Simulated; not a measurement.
ZnF₂:
Space group P4₂/mnm (No. 136); a = b = 4.7172 Å, c = 3.1286 Å, α = β = γ = 90.00°

| atom | site | symmetry | x | y | z |
|---|---|---|---|---|---|
| Zn | 2a | m.mm | 0.0000 | 0.0000 | 0.0000 |
| F | 4f | m.2m | 0.3038 | 0.3038 | 0.0000 |

Relaxed with PBEsol.

### Question
Decompose the optical modes at the zone centre into irreducible representations, and say which are infrared and Raman allowed.

### Answer
Point group 4/mmm: Γ_opt = A1g + A2g + A2u + B1g + 2B1u + B2g + Eg + 3Eu. Infrared: A2u, Eu. Raman: A1g, B1g, B2g, Eg.

### Question
Assign frequencies (DFPT, PBEsol (plane waves, PAW); without the LO–TO term).

### Answer
B1g 63, B1u 115, Eu 161, Eu 238, Eg 239, A2g 239, A2u 292, A1g 329, B1u 352, Eu 373, B2g 504 cm⁻¹.

Subscripts of B labels follow the axes of the standard setting.

Space group P4_2/mnm (rutile). Symmetry was held in the PBEsol relaxation; of distortions, only those at the zone centre were tested.

Potentials: the later of the program's two PAW sets.
